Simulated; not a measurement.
Mg₂SnO₄:
```cif
data_Mg4O8Sn2
_chemical_formula_sum 'Mg4 Sn2 O8'
_space_group_name_H-M_alt 'P 1'
_space_group_IT_number 1
_cell_length_a 6.06960
_cell_length_b 6.06960
_cell_length_c 6.06960
_cell_angle_alpha 60.000
_cell_angle_beta 60.000
_cell_angle_gamma 60.000
loop_
_space_group_symop_operation_xyz
  'x, y, z'
loop_
_atom_site_label
_atom_site_type_symbol
_atom_site_fract_x
_atom_site_fract_y
_atom_site_fract_z
_atom_site_occupancy
Mg1 Mg 0.62500 0.62500 0.62500 1
Mg2 Mg 0.12500 0.62500 0.62500 1
Mg3 Mg 0.62500 0.12500 0.62500 1
Mg4 Mg 0.62500 0.62500 0.12500 1
Sn1 Sn 0.25000 0.25000 0.25000 1
Sn2 Sn 0.00000 0.00000 0.00000 1
O1 O 0.86725 0.86725 0.86725 1
O2 O 0.39825 0.86725 0.86725 1
O3 O 0.86725 0.39825 0.86725 1
O4 O 0.86725 0.86725 0.39825 1
O5 O 0.38275 0.38275 0.38275 1
O6 O 0.85175 0.38275 0.38275 1
O7 O 0.38275 0.85175 0.38275 1
O8 O 0.38275 0.38275 0.85175 1
```

Relaxed with PBEsol.

Problem. Give the optical modes at the zone centre with their infrared activity from DFPT, plane-wave PAW PBEsol.

Solution. Transverse frequencies, without the LO–TO term; a row sums one degenerate level.

```
ω (cm⁻¹)  degeneracy  IR ((D/Å)²/amu)     activity
--------  ----------  ---------------  -----------
145                3             0.00  IR-inactive
181                3            10.24           IR
208                3             0.00  IR-inactive
291                3             0.00  IR-inactive
294                2             0.00  IR-inactive
319                2             0.00  IR-inactive
383                3           116.25           IR
385                3             0.00  IR-inactive
426                3             3.88           IR
448                3             0.00  IR-inactive
458                2             0.00  IR-inactive
491                1             0.00  IR-inactive
605                3            73.35           IR
607                3             0.00  IR-inactive
690                1             0.00  IR-inactive
699                1             0.00  IR-inactive
```

Problem. How high does the top mode go among those that the LO–TO term moves?

Solution. 713 cm⁻¹ for q along x.

Space group Fd-3m (spinel). The cell is a constructed one: a structure type filled with these elements; the Crystallography Open Database copy checked does not list it. Whether it is the stable phase at ambient conditions was not checked. The PBEsol relaxation kept the symmetry of its start; whether a distortion lowers the energy is not shown. Scalar-relativistic: spin–orbit coupling is off unless named, which matters more the heavier the elements.

Potentials: the earlier of the program's two PAW sets. The files were generated under PBE; for other functionals the program regenerates the frozen cores, and for LDA and PBEsol the local potential too.
